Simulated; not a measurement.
SrHg:
```
CELL_PARAMETERS angstrom
      3.92009     0.00000     0.00000
      0.00000     3.92009     0.00000
      0.00000     0.00000     3.92009
ATOMIC_POSITIONS crystal
  Hg 0.00000 0.00000 0.00000
  Sr 0.50000 0.50000 0.50000
```

Relaxed with PBEsol. Special points in fractions of this cell's reciprocal vectors: Γ (0.000, 0.000, 0.000); X (0.000, 0.500, 0.000); M (0.500, 0.500, 0.000); R (0.500, 0.500, 0.500).

Q: List the band energies nearest the Fermi level at these points for plane-wave PAW PBEsol.

A: In eV from the Fermi level; about four levels below and three above (degenerate sets whole), none deeper than 8.9 eV; points with the same levels are listed once.

```csv
k,below,above
Γ,-6.95 -6.95 -6.95 -6.86,1.68 1.68 4.27 4.27 4.27
X,-7.01 -6.92 -4.62 -2.50,1.72 2.31 2.31
M,-7.10 -7.10 -6.70 -4.19,0.06 0.06 1.64
R,-2.36 -0.88 -0.88 -0.88,5.50 5.50 5.50
```

The Fermi level is that of an 11×11×11 k-mesh (10.66 eV on the code's own scale); the density of states on a 16×16×16 mesh puts it at 10.72 eV. So the pair at M listed at 0.06 eV lies at the Fermi level within this uncertainty, and whether it is filled or empty is not settled.

Space group Pm-3m (CsCl type). The workflow started from an entry of the Crystallography Open Database (COD). Whether it is the stable phase at ambient conditions was not checked. Symmetry was held in the PBEsol relaxation; its stability against distortions is not shown here. Scalar-relativistic: spin–orbit coupling is off unless named, which matters more the heavier the elements.

Potentials: the later of the program's two PAW sets.
